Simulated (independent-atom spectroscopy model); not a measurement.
X-ray fluorescence of K₃VSO₃

Material: K₃VSO₃, density 2.372 g/cm³ (from a DFT-relaxed cell). Calculated with the Sherman equation for a thick sample under monochromatic light: primary fluorescence only, ideal detector. Only a fixed set of main lines is modelled (Kα, Kβ; from Sc Lℓ, Lη, Lα, Lβ1-4,6,15, Lγ1-3; from Gd Mα and Mβ, which are rough), and Siegbahn partners within 80 eV are merged at their weighted mean. Lines under 1 keV or 0.3 % are left out.

Input settings:

```yaml
task: "xrf"
elements: ["K", "V", "S", "O"]
counts: [3, 1, 1, 3]
density: 2.372   # g/cm^3
photon_energy: 20.216   # keV
incidence_angle: 60   # deg
take_off_angle: 40   # deg
```

Conditions: 20.216 keV photons, incidence 60°, take-off 40° from the surface.

```
energy (keV)  assignment  relative intensity  depth (μm)
       2.307     S Kα1,2                 5.3         5.5
       2.464     S Kβ1,3                0.39         6.5
       3.313     K Kα1,2                86.3         8.7
       3.590     K Kβ1,3                12.3          11
       4.950     V Kα1,2               100.0         8.1
       5.427     V Kβ1,3                16.7          10
```

The depth is the 1/e sampling depth of each line in this geometry.

No peak is listed for O: its lines are not excited, lie outside the range or fall under the cut.
